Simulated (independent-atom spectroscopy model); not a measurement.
## X-ray reflectivity of W / Al₂O₃

Simulated: specular X-ray reflectivity by Parratt recursion with Névot-Croce roughness and Henke factors; no beam divergence or background; θ is the grazing angle of incidence, not 2θ. Photon energy 8047.8 eV; layers from the top.

```csv
layer,density (g/cm³),thickness (nm),roughness of its top (nm)
W,17.84,27.5,0.19
Al₂O₃,3.95,substrate,0.58
```

(θ (°), log₁₀ R): (0.090, -0.01), (0.130, -0.02), (0.170, -0.02), (0.210, -0.03), (0.250, -0.04), (0.290, -0.05), (0.330, -0.06), (0.370, -0.07), (0.410, -0.09), (0.450, -0.11), (0.490, -0.17), (0.530, -0.34), (0.570, -0.64), (0.610, -1.05), (0.650, -1.05), (0.690, -1.29), (0.730, -1.64), (0.770, -1.39), (0.810, -1.78), (0.850, -2.01), (0.890, -1.70), (0.930, -2.00), (0.970, -2.44), (1.010, -2.03), (1.050, -2.11), (1.090, -2.66), (1.130, -2.47), (1.170, -2.27), (1.210, -2.57), (1.250, -2.96), (1.290, -2.58), (1.330, -2.57), (1.370, -2.99), (1.410, -3.05), (1.450, -2.76), (1.490, -2.87), (1.530, -3.30), (1.570, -3.15), (1.610, -2.96), (1.650, -3.15)

The reflectivity stays below one half from 0.53° on. Away from its ends the grid shows 7 minima deeper than 0.02 in log₁₀ R, and log₁₀ R is -3.2 at 1.65°.
